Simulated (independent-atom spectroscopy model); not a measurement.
Nd₂Pt₂O₇: electron backscattering and penetration

Material: Nd₂Pt₂O₇, density 9.252 g/cm³ (from a DFT-relaxed cell). Monte Carlo simulation with 6000 electron tracks, free-atom Dirac elastic cross sections and the Joy-Luo stopping power; no straggling, secondaries or channelling.

Beam tilt 30° from the normal.

| beam (keV) | backscatter coefficient | mean exit energy / beam energy | depth holding 99 % of tracks (nm) | median deposition depth (nm) | radius holding 90 % of exits (nm) |
| --- | --- | --- | --- | --- | --- |
| 10 | 0.45 | 0.75 | 340 | 96 | 180 |
| 15 | 0.44 | 0.76 | 650 | 180 | 350 |
| 50 | 0.47 | 0.77 | 4500 | 1300 | 2400 |

Run: 2.3 s of CPU time on 1 thread of Intel(R) Xeon(R) Processor @ 2.60GHz (shared host), peak memory 0.87 GiB.
